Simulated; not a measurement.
NaFeO2-type NaCmSe₂

Level of theory: DFT, PBE+U (U_eff = 4 eV on Cm 5f), scalar-relativistic, collinear spin; plane waves to 420 eV with PAW datasets, 6×6×6 k-mesh, Gaussian smearing of 0.05 eV; PAW files: the program's generated set soft_2.

```
Na Cm Se
1.0
     2.12137    1.22477    7.01875
    -2.12137    1.22477    7.01875
     0.00000   -2.44955    7.01875
Na Cm Se
1 1 2
Cartesian
  0.0000 0.0000 10.5281
  0.0000 0.0000 0.0000
  0.0000 0.0000 5.3735
  0.0000 0.0000 15.6827
```

The cell came from substitution into a structure type; no database entry of this phase was matched, which doesn't show that none exists.

The geometry is fixed. Moments are started on Cm in several ways. q is the propagation vector of an order in a doubled cell, in units of this cell's reciprocal vectors; doubled cells take an equivalent mesh or are counted from a ferromagnetic run in the same cell, unless said otherwise. Energies count from the first row, the state in which the cell was relaxed.

The starts:
- ferromagnetic
- no spin polarisation
- antiparallel, q = (0, 0, 1/2)
- antiparallel, q = (0, 1/2, 1/2)
- antiparallel, q = (1/2, 1/2, 1/2)

Question: Which start ends lowest?

Answer: None is resolved: all magnetic starts end within 0.4 meV/atom of each other.

```
                            start  largest typed moment (μB)  ΔE (meV/atom)  gap on the mesh (eV)  P (GPa)  final spin moments (μB)
                    ferromagnetic                      7.50*            0.0                  1.42      0.0                  Cm 6.82
             no spin polarisation                       0.00         1697.6                 metal     -1.1                     none
    antiparallel, q = (0, 0, 1/2)                      7.00*           -0.4                  1.88      0.0           Cm 6.81, -6.81
  antiparallel, q = (0, 1/2, 1/2)                      7.00*           -0.4                  1.89      0.0           Cm 6.81, -6.81
antiparallel, q = (1/2, 1/2, 1/2)                      7.00*            0.0                  1.61      0.0           Cm 6.82, -6.82
```

A star marks runs that didn't start from the typed moments alone: they went on from the state of an earlier run.

The row without spin polarisation prices the pairing of the open shell's electrons, in one of several fillings that the shell can take under U, not a magnetic ordering energy.

Only orders that fit these small cells were tried, so the real crystal's order may be another.

Hund's first rule gives Cm³⁺ with 7 f electrons 7 unpaired spins, a spin moment of 7 μB; the run has 6.82 μB on Cm (atomic spheres) and 7.09 f electrons on orthogonalised orbitals. The moment is close to the ion's, so in this run the shell is localised and nearly fully polarised.

Spin–orbit coupling is left out. Site moments are of spin, integrated over atomic spheres.

A lower state of the open shells can't be excluded.

Cost: 7 of the runs behind this (inputs of 4 to 8 atoms) needed 8.9 to 54 s of wall time each (median 18 s), on 2 threads of Arm Neoverse V1. Among them: PBE+U fixed-volume relaxation (4 atoms), 16 s; PBE+U single point (5 runs, 4 to 8 atoms), 8.9 to 46 s each. Launch command: `dft run input.yaml --threads 2 --pin off --max-ram 3072MiB --backend cpu --events-out ev --progress --plain --runs-dir out`. This isn't a like-for-like benchmark. The hosts were shared with other jobs. The program was a development build.
